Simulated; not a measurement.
SnO2 (rutile, P4_2/mnm), DFT-PBE with PAW potentials, all energies at zero smearing, with the estimated change up to a 700 eV cutoff added, with one set of potentials and settings (totals compare only within such a set). Cell of 6 atoms (2 Sn, 4 O): -14318.007 eV.

```csv
element,reference phase,E (eV/atom)
Sn,"Fd-3m, 2 atoms in the cell",-6024.2128
O,"C2/m, 4 atoms in the cell, spin-polarised",-565.0000
```

Formation energy per atom, worked out: (-14318.007 − 2×(-6024.2128) − 4×(-565.0000))/6 = -1.597 eV/atom (-154 kJ per mol of atoms), at 0 K, without zero-point energy or fitted corrections.

The cell was relaxed with PBE under the symmetry of its start; phonons on a q-mesh show no instability. The references are the lowest solids computed at this level, not always the standard phases (solids in place of the gases). Spin–orbit coupling is left out wherever it is not named.

Potentials: the later of the program's two PAW sets.
